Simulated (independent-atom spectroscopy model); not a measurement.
Model calculation of the refractive index n = 1 − δ + i β from Henke atomic scattering factors, independent atoms; the tables cover 30 eV to 30 keV.

The intended calculation: PrNdAl₆, density 4.352 g/cm³, photon energy 22162.9 eV.

Q: This was typed. What does the program do?

```yaml
formula: PrNdAl6
density: -4.352   # g/cm3
photon_energy: 22162.9   # eV
```

A: It refuses the input: density must be positive. The density has a minus sign. The sound input gives δ = 1.616e-06 and β = 3.416e-08.
